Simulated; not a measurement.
A run. Input:

Input:
```yaml
crystal:
  lattice:
    - [1.7636428184, -6.7609755098, 0.0]
    - [1.7636428184, 6.7609755098, 0.0]
    - [0.0, 0.0, 3.5655638574]
  atoms:
    - { symbol: Ti, position: [0.8968139499, 0.1031860501, 0.75] }
    - { symbol: Ti, position: [0.1031860501, 0.8968139499, 0.25] }
    - { symbol: Si, position: [0.5583064477, 0.4416935523, 0.75] }
    - { symbol: Si, position: [0.4416935523, 0.5583064477, 0.25] }
    - { symbol: Si, position: [0.2497619537, 0.7502380463, 0.75] }
    - { symbol: Si, position: [0.7502380463, 0.2497619537, 0.25] }
kpoints:
  mp_grid: { grid: [12, 12, 12] }
  band_path:
    path:
      - [[0.0, 0.0, 0.0], [-0.5, 0.5, 0.0], [-0.2670114977, 0.7329885023, 0.0]]  # Γ-Y-C_0
      - [[0.2670114977, 0.2670114977, 0.0], [0.0, 0.0, 0.0], [0.0, 0.0, 0.5], [0.2670114977, 0.2670114977, 0.5]]  # Σ_0-Γ-Z-A_0
      - [[-0.2670114977, 0.7329885023, 0.5], [-0.5, 0.5, 0.5], [-0.5, 0.5, 0.0]]  # E_0-T-Y
      - [[0.0, 0.0, 0.0], [0.0, 0.5, 0.0], [0.0, 0.5, 0.5], [0.0, 0.0, 0.5], [-0.5, 0.5, 0.5]]  # Γ-S-R-Z-T
    npoints: 10
hamiltonian:
  xc: r2scan
  pseudopotentials: { paw: { folder: ./paw }, kind: paw }
scf:
  n_extra_bands: 12
  convergence: { dr2_threshold: 0.0000000001 }
  occupations: { method: gaussian, width: 0.05 }
checkpoint: { write: metal.run }
output:
  forces: true
  stress: true
  eigenvalues: true
  cutoff_correction: 700 eV
  dos:
    e_range: [-15.0, 12.0]
    de: 0.05
    nscf_kmesh: { grid: [18, 18, 17] }
    projected: { site_lists: { cell: [Si, Ti] } }
```

Output (shortened):

```
Pseudopotential: Ti, paw, valence charge 12
Pseudopotential: Si, paw, valence charge 4
Functional definition: r2SCAN
Crystal: 6 atoms, lattice volume = 85.031 Å³
Basis set: ecut = 500 eV, 2175 PW (Γ), exchange–correlation on 216×216×108 points (64 copies of the dense FFT grid, shifted against one another)
Bands: 32, of which v1, the nominal top of the filled ones, is band 20 counted from 1 (19 counted from 0)
Symmetry: 8 space group operations
Space group: Cmcm (ITA 63), of the structure as read, at distance tolerance 4.4e-5 Å
k-points: 301 of 1728
SCF iter   1: F=—  HF=-7568.309563 eV  |F-HF|=—  |Δ(HF+E_count)|=         —  Δρ=3.68e-2  dr2=1.96e0  dr2_τ=5.59e-2  ethr=3.10e-3  ⟨swp⟩=6.0  Hψ=45471  notcnv=0  defer=71
preconditioner: auto → Kerker (q_TF=auto, 2.406 Å⁻¹)
SCF iter   2: F=—  HF=-7568.375887 eV  |F-HF|=—  |Δ(HF+E_count)|=   6.63e-2  Δρ=2.44e-2  dr2=8.03e-1  dr2_τ=3.81e-3  ethr=3.10e-3  ⟨swp⟩=2.0  Hψ=14126  notcnv=0  defer=1505
SCF iter   3: F=—  HF=-7568.318028 eV  |F-HF|=—  |Δ(HF+E_count)|=   5.79e-2  Δρ=7.01e-3  dr2=6.43e-2  dr2_τ=4.77e-3  ethr=2.01e-3  ⟨swp⟩=2.5  Hψ=14242  notcnv=0  defer=1507
SCF iter   4: F=—  HF=-7568.311087 eV  |F-HF|=—  |Δ(HF+E_count)|=   6.94e-3  Δρ=2.07e-3  dr2=3.63e-3  dr2_τ=9.21e-5  ethr=1.61e-4  ⟨swp⟩=2.1  Hψ=13780  notcnv=0  defer=1484
SCF iter   5: F=—  HF=-7568.313319 eV  |F-HF|=—  |Δ(HF+E_count)|=   2.23e-3  Δρ=7.46e-4  dr2=5.58e-4  dr2_τ=1.94e-5  ethr=9.07e-6  ⟨swp⟩=2.1  Hψ=12004  notcnv=0  defer=1481
SCF iter   6: F=—  HF=-7568.313720 eV  |F-HF|=—  |Δ(HF+E_count)|=   4.01e-4  Δρ=2.09e-4  dr2=4.23e-5  dr2_τ=6.23e-7  ethr=1.39e-6  ⟨swp⟩=2.0  Hψ=11654  notcnv=0  defer=1481
SCF iter   7: F=—  HF=-7568.313742 eV  |F-HF|=—  |Δ(HF+E_count)|=   2.18e-5  Δρ=4.68e-5  dr2=3.74e-6  dr2_τ=1.08e-7  ethr=1.06e-7  ⟨swp⟩=2.0  Hψ=11756  notcnv=0  defer=1481
SCF iter   8: F=—  HF=-7568.313693 eV  |F-HF|=—  |Δ(HF+E_count)|=   4.90e-5  Δρ=4.87e-6  dr2=2.26e-8  dr2_τ=9.26e-10  ethr=9.35e-9  ⟨swp⟩=2.0  Hψ=9839  notcnv=0  defer=1481
SCF iter  11: F=-7568.313693 eV  HF=-7568.313693 eV  |F-HF|=3.64e-12  |Δ(HF+E_count)|=  1.46e-11  Δρ=8.80e-8  dr2=6.03e-12  dr2_τ=4.96e-13  ethr=1.00e-12  ⟨swp⟩=4.0  Hψ=26486  notcnv=0
SCF 1 converged in 11 iterations: F = -7568.313693 eV  dr2 = 6.03e-12
NSCF: frozen V_eff on 114 k-points
NSCF: frozen V_eff on 819 k-points
SCF converged after 11 iterations
Free energy (F): -7568.313693 eV
Harris-Foulkes:  -7568.313693 eV  (|F-HF|=3.64e-12)
Internal energy: -7568.311820 eV  (E = F + TS)
E sigma→0 (E₀):  -7568.312756 eV
Entropy (-TS):   -0.001874 eV (-0.312 meV/atom)
Estimated correction to a cutoff of 700 eV: -0.010021 eV
Fermi energy:    12.979574 eV
--- Per-component energies (eV) ---
  E_band       = -256.476214
  E_kinetic    = 736.751945
  E_local      = -2168.450626  (includes V_loc(G=0)·N_el)
  E_nonlocal   = 207.971847
  E_hartree    = 919.309057
  E_xc         = -441.466872
  E_vxc        = -535.105818  (∫ρ·V_xc dr)
  E_paw        = -4175.162868  (= ΣΔE_a)
  E_vpaw       = -365.664485  (= ΣTr[D̂ρ^β])
  E_aug_tail   = 0.000012  (compensation charges beyond the density's cutoff)
  E_vtau       = 29.402815  (kinetic-family band-sum trace: ∫τ·v_τ [+ j·A + Jᵃ·Aᵃ] dr)
  E_ewald      = -2646.451669
  E_core_change = -0.812645  (= ΣΔE_core)
  E_smearing   = -0.001874  (= −TS)
  E_closure    =  0.000000  (closes the sum)
  Σ components = -7568.313693   (vs F -7568.313693, Δ=0.00e0)
  [band-id]    e_kinetic+e_local+e_nonlocal+2·e_hartree+e_vxc+e_vpaw+e_augmentation_tail+e_vtau = -256.476196   (vs E_band -256.476214, Δ=1.74e-5)
--- Forces (eV/Å), atoms counted from 1 ---
  atom   1  Ti     0.00000000    -0.00037247     0.00000000
  atom   2  Ti     0.00000000     0.00037247     0.00000000
  atom   3  Si     0.00000000    -0.00164752     0.00000000
  atom   4  Si     0.00000000     0.00164752     0.00000000
  atom   5  Si     0.00000000    -0.00059455     0.00000000
  atom   6  Si     0.00000000     0.00059455     0.00000000
  max |Σ_I F_I| component: 2.75e-17 eV/Å
--- Stress (GPa, compression-positive) ---
        0.004318       0.000000       0.000000
        0.000000      -0.004541       0.000000
        0.000000       0.000000       0.003053
  P = ⅓ Tr σ = 0.0009 GPa (0.009 kbar)
--- Band table (eV; the first three rows and the last of 301) ---
  k-point 0: bands = ["-46.2443", "-46.2346", "-21.5500", "-21.4993", "-21.4931", "-21.4853", "-21.4656", "-21.4579", "-0.8801", "1.4714", "3.9008", "9.4767", "9.6440", "9.8382", "10.1672", "10.3029", "10.7089", "10.7596", "10.7923", "13.4577", "13.8355", …
  k-point 1: bands = ["-46.2438", "-46.2345", "-21.5487", "-21.4988", "-21.4986", "-21.4851", "-21.4699", "-21.4573", "-0.7930", "1.5449", "3.9808", "8.4053", "9.3494", "9.8880", "10.2837", "10.6914", "10.7029", "10.7749", "11.0317", "13.2680", "13.5991", …
  k-point 2: bands = ["-46.2427", "-46.2343", "-21.5457", "-21.5128", "-21.4967", "-21.4846", "-21.4807", "-21.4574", "-0.5330", "1.7649", "4.2044", "7.1165", "8.3095", "10.0278", "10.1188", "10.6798", "10.8506", "10.9247", "11.7705", "12.8842", "13.3377", …
  k-point 300: bands = ["-46.2356", "-46.2356", "-21.5638", "-21.5638", "-21.4858", "-21.4858", "-21.4792", "-21.4792", "2.5429", "2.5429", "3.1470", "3.1470", "9.1497", "9.1497", "9.3869", "9.3869", "10.7814", "10.7814", "12.0381", "12.0381", "13.5595", …
```

Cost: very roughly 8 core-minutes on shared cores.

Symmetry was held in the r²SCAN relaxation. No spin polarisation was allowed.

Potentials: the earlier of the program's two PAW sets. The files were generated under PBE; for other functionals the program regenerates the frozen cores, and for LDA and PBEsol the local potential too.

The program is a plane-wave DFT code.
